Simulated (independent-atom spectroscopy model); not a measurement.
# X-ray fluorescence of La₃TlC

Material: La₃TlC, density 7.304 g/cm³ (from a DFT-relaxed cell). Calculated with the Sherman equation for a thick sample under monochromatic light: primary fluorescence only, ideal detector. Only a fixed set of main lines is modelled (Kα, Kβ; from Sc Lℓ, Lη, Lα, Lβ1-4,6,15, Lγ1-3; from Gd Mα and Mβ, which are rough), and Siegbahn partners within 80 eV are merged at their weighted mean. Lines under 1 keV or 0.3 % are left out.

Input settings:

```yaml
task: "xrf"
elements: ["La", "Tl", "C"]
counts: [3, 1, 1]
density: 7.304   # g/cm^3
photon_energy: 59.54   # keV
incidence_angle: 45   # deg
take_off_angle: 45   # deg
```

Conditions: 59.54 keV photons, incidence 45°, take-off 45° from the surface.

```
energy (keV)  assignment  relative intensity  depth (μm)
       4.649    La Lα1,2                0.50         2.0
       5.042      La Lβ1                0.32         2.4
      10.268      Tl Lα1                0.82         5.8
      12.213      Tl Lβ1                0.75         8.9
      33.034      La Kα2                53.3          48
      33.442      La Kα1               100.0          49
      37.720      La Kβ3                12.1          58
      37.801      La Kβ1                23.6          59
      38.728      La Kβ2                 8.0          61
```

The depth is the 1/e sampling depth of each line in this geometry.

No peak is listed for C: its lines are not excited, lie outside the range or fall under the cut.
